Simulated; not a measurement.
# B2P3 and its competing phases

Method: DFT PBE, scalar-relativistic, plane waves, PAW. Settings: cutoff 420 eV, Γ-centred meshes spaced at most about 0.3 Å⁻¹, and about 0.25 Å⁻¹ or finer for metals (2π included), Gaussian smearing. No spin polarisation.

Formation energies are uncorrected and refer to the elements' standard structures at the same level. The references include black phosphorus.

All energies are static (0 K, no zero-point motion). In B2P3 Pm-3m an odd number of electrons in the primitive cell allows no gap without spin; a larger cell or a magnetic state could open one. The reference form of P is held partly by dispersion forces, which this level lacks.

The competitors are the elements and 2 reference phases of this chemical system (from databases or known types: B6P, BP), relaxed at the same level; other known phases may be missing.

The candidate was reached from: random cell.

```cif
data_structure
_symmetry_space_group_name_H-M 'Pm-3m'
_symmetry_Int_Tables_number 221
_cell_length_a 4.0066
_cell_length_b 4.0066
_cell_length_c 4.0066
_cell_angle_alpha 90.000
_cell_angle_beta 90.000
_cell_angle_gamma 90.000
_cell_volume 64.32
loop_
_atom_site_label
_atom_site_type_symbol
_atom_site_symmetry_multiplicity
_atom_site_Wyckoff_symbol
_atom_site_fract_x
_atom_site_fract_y
_atom_site_fract_z
_atom_site_occupancy
B1 B 1 a 0.00000 0.00000 0.00000 1
B2 B 1 b 0.50000 0.50000 0.50000 1
P1 P 3 d 0.50000 0.00000 0.00000 1
```

Question: Into what would it decompose?

Answer: Its formation energy is 1.444 eV/atom. The lowest competing mixture at this composition is this:

| phase | space group | source | share of atoms | ΔE_f (eV/atom) |
| --- | --- | --- | --- | --- |
| P | - | element | 0.2000 | -0.0005 |
| BP | F-43m (No. 216) | Materials Project | 0.8000 | -0.429 |

The lowest database cell of P (-0.0005) lies slightly below the reference, hence the non-zero entry.

The mixture lies at -0.343 eV/atom, and the candidate lies 1.79 eV/atom above it. The candidate matches no cell in the subsets of the Crystallography Open Database and the Materials Project at hand. The margin is far too high for a likely synthesis.
